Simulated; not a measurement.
Here is the system:

AlP:
```xyz
2
Lattice="0.0000 2.7393 2.7393 2.7393 0.0000 2.7393 2.7393 2.7393 0.0000" Properties=species:S:1:pos:R:3 pbc="T T T"
P      4.1090     4.1090     4.1090
Al     0.0000     0.0000     0.0000
```

This is the r²SCAN-relaxed structure.

Task: All from r²SCAN in a plane-wave PAW code, unless another level is named. Give the Poisson's ratio.

Result: 0.26.

Task: Give the vibrational entropy at 300 K.

Result: 20.4 J/(K·mol of atoms).

Task: Give the elastic constants (relaxed ions, GPa).

Result: C11 = 137, C12 = 67.1, C44 = 66.8.

Space group F-43m (zinc blende). Symmetry was held in the r²SCAN relaxation; phonons on a q-mesh show no instability.

Potentials: the later of the program's two PAW sets.
